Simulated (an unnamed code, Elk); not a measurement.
# Bands of ZrH

```
CELL_PARAMETERS angstrom
3.24279 0.00000 0.00000
0.00000 3.24279 0.00000
0.00000 0.00000 4.94800
ATOMIC_POSITIONS crystal
Zr 0.00000 0.50000 0.00000
Zr 0.50000 0.00000 0.50000
H 0.00000 0.00000 0.75000
H 0.00000 0.00000 0.25000
```

Atoms are numbered in the order listed.

Conventional cell: a = 3.243 Å, b = 3.243 Å, c = 4.948 Å, α = 90.00°, β = 90.00°, γ = 90.00°. Around Zr (atom 1) lie 4 H at 2.04 Å. Around H (atom 3) lie 4 Zr at 2.04 Å.

The cell is COD entry 1540981, as deposited and not checked against the literature; nothing was relaxed.

Level of theory: DFT, PBE, all-electron APW+lo, Dirac cores, scalar-relativistic bands with second-variational spin-orbit coupling in Elk 11.2.3 with local patches.

Settings: a Γ-centred 7×7×5 k mesh, Fermi–Dirac smearing of 0.0272 eV, R·Kmax = 8 on the mean sphere radius, lmax = 10, no spin polarisation; the unnamed code's LAPW agrees with Elk's plain run of this crystal in finding no gap (where the two part, Elk's levels and gaps are left out); second-variational spin–orbit splittings of p shells run somewhat low.

Points in fractions of the reciprocal vectors of this cell: Γ (0, 0, 0), X (0, 0.5, 0), M (0.5, 0.5, 0), Z (0, 0, 0.5), R (0, 0.5, 0.5), A (0.5, 0.5, 0.5). The path joins them by straight lines in the order Γ–X–M–Γ–Z–R–A–Z–X; legs that retrace an earlier one aren't tabulated. Energies are in eV from the Fermi level.

(1) Is there a gap?

(2) List the levels between -5 and 5 eV at the symmetry points.

## Answers

(1) none: bands cross the Fermi level, a metal.

(2) 
Γ: -3.62 (×2), -3.06 (×2), -2.95 (×2), 0.00 (×2), 0.59 (×2), 0.65 (×2), 2.23 (×2), 3.29 (×2), 4.47 (×2), 4.62 (×2), 4.71 (×2)
X: -2.00 (×2), -0.80 (×2), -0.63 (×2), -0.30 (×2), 1.62 (×2), 1.86 (×2), 2.22 (×2), 2.89 (×2)
M: -4.05 (×2), -2.96 (×4), -1.94 (×2), 2.78 (×2), 3.94 (×2), 4.27 (×2), 4.28 (×2), 4.53 (×2)
Z: -1.79 (×4), -0.03 (×4), 1.73 (×4), 2.30 (×4), 3.84 (×4)
R: -4.16 (×2), -2.82 (×2), -0.20 (×2), 0.21 (×2), 0.48 (×2), 0.53 (×2), 1.02 (×2), 3.97 (×2), 4.27 (×2), 4.41 (×2), 4.53 (×2)
A: -2.01 (×4), -0.39 (×4), 1.55 (×4)

Wall-clock times with 4 atoms in the input: unnamed code, 50 s on one thread of Arm Neoverse V1. The unnamed code was a development build.
